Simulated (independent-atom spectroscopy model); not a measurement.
# Data sheet for NaPH₃NO₃ from an independent-atom model

Density 2.205 g/cm³ (from a DFT-relaxed cell); formula mass 119 g/mol; mass fractions Na 19.3 %, P 26.0 %, H 2.5 %, N 11.8 %, O 40.3 %.

**Electron-excited X-ray lines.** Simulated for a thin foil from relativistic binary-encounter-Bethe cross sections with tabulated yields, Coster-Kronig feeding and branching; no absorption or detector response. Only a fixed set of main lines is modelled (Kα, Kβ; from Sc Lℓ, Lη, Lα, Lβ1-4,6,15, Lγ1-3; from Gd Mα and Mβ, which are rough), and Siegbahn partners within 80 eV are merged at their weighted mean. Lines under 0.5 % are left out.

Conditions: 200 keV beam, spectrum up to 10 keV.

Peaks as energy (keV) (assignment, relative intensity): 0.392 (N Kα1,2, 28.9), 0.525 (O Kα1,2, 100.0), 1.041 (Na Kα1,2, 45.9), 2.010 (P Kα1,2, 58.2), 2.136 (P Kβ1,3, 2.6).

**X-ray optical constants.** With n = 1 − δ + iβ, δ and β are computed by summing Henke factors over the formula unit; they are rough near edges. The attenuation length counts photoabsorption alone, and no critical angle is given where β exceeds 0.3 δ.

```tsv
hν (eV)	δ	β	attenuation length (μm)	critical angle (°)
91.84	3.174e-02	1.658e-02	0.0648	–
155	1.226e-02	6.326e-03	0.101	–
287	4.527e-03	1.200e-03	0.286	5.45
929.7	5.103e-04	8.201e-05	1.29	1.83
1740	1.514e-04	1.311e-05	4.33	0.997
2050	1.065e-04	7.097e-06	6.78	0.836
4510.8	2.312e-05	7.747e-07	28.2	0.390
5414.7	1.600e-05	3.818e-07	47.7	0.324
6403.8	1.141e-05	1.982e-07	77.7	0.274
```

The total electron density is 0.669 per Å³.

**Photon attenuation.** Mixture-rule values, computed from tabulated elemental coefficients (Elam et al. 2002): photoabsorption, coherent and incoherent scattering.

```tsv
hν (keV)	μ/ρ (cm²/g)	half-value layer (mm)	photo (%)	coherent (%)	incoherent (%)
1.69	1124	0.00280	99.9	0.1	0.0
6.85	49.11	0.0640	98.6	1.2	0.2
10.3	15.03	0.209	96.7	2.5	0.8
15	5.027	0.625	92.8	4.4	2.8
20	2.222	1.41	86.6	6.6	6.8
30	0.7793	4.03	69.5	10.0	20.5
122.1	0.1527	20.6	4.0	4.2	91.9
150	0.1406	22.4	2.2	3.0	94.7
200	0.1263	24.9	1.0	1.9	97.1
511	0.08739	36.0	0.1	0.4	99.5
```

**Photoelectron survey.** Simulated without chemical shifts from Dirac-Slater cross sections, dipole angular factors and TPP-2M paths; analyser transmission is flat. The TPP-2M gap parameter is set to 0, which shortens the paths if the solid is an insulator. The tabulated P 2p energy lies about 5 eV above that of elemental phosphorus, near the values of phosphates. Listed are full shells bound by more than 14 eV, with kinetic energy above 150 eV and area above 1 % of the strongest (a doublet is listed only if both partners pass the cuts on binding and kinetic energy, and then whole if its stronger partner passes 1 %); Auger lines and the 2s levels of N, O and F are left out, and shallow levels are bands in real solids.

Conditions: photon energy 1486.7 eV, 45° between source and analyser.

```csv
binding energy (eV),assignment,relative intensity
16.2,P 3s,1.8
30.5,Na 2p,3.7
63.5,Na 2s,6.6
135.3,P 2p3/2,13.6
136.2,P 2p1/2,7.0
189.3,P 2s,17.3
401.6,N 1s,22.7
532.0,O 1s,100.0
1070.8,Na 1s,54.1
```
